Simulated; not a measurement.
According to DFT-PBEsol with PAW potentials, SiGeC₂ in the tetragonal phase (P-4m2; Si on 1a, C on 2g, Ge on 1c) relaxes to a = 3.156 Å, c = 4.453 Å. Si has 4 nearest neighbours from 1.90 Å (tetrahedral); C has 4 nearest neighbours from 1.90 Å (tetrahedral); Ge has 4 nearest neighbours from 1.97 Å (tetrahedral). Against the elements it lies at 0.065 eV/atom, with no fitted shifts.

It is gapped at this level: 1.38 eV (indirect). The valence maximum lies at Γ and the conduction minimum at M. HSE06 on the same cell gives 2.30 eV. Gap from PBEsol with spin–orbit coupling: 1.36 eV.

An equation-of-state fit gives a bulk modulus of 204 GPa. The relaxed-ion elastic constants in GPa are C11 = 460, C12 = 27.4, C13 = 127, C33 = 351, C44 = 213, C66 = 117. The elastic constants imply a Debye temperature near 879 K. Perturbation theory gives ε∞ = 7.58 (xx = yy), 7.63 (zz). Born charges are Si +2.75, C -2.65, Ge +2.54 e. Without the LO–TO term the highest mode at Γ lies at 779 cm^-1.

The start of the workflow was typed in or built on a structure type; neither database checked (COD, Materials Project) lists it. Its standing as an ambient phase is unchecked. The cell was relaxed with PBEsol under the symmetry of its start; its stability against distortions is not shown here. The references are the lowest solids computed at this level, not always the standard phases. Spin–orbit coupling is left out wherever it is not named.

Potentials: the earlier of the program's two PAW sets. The files were generated under PBE; for other functionals the program regenerates the frozen cores, and for LDA and PBEsol the local potential too.
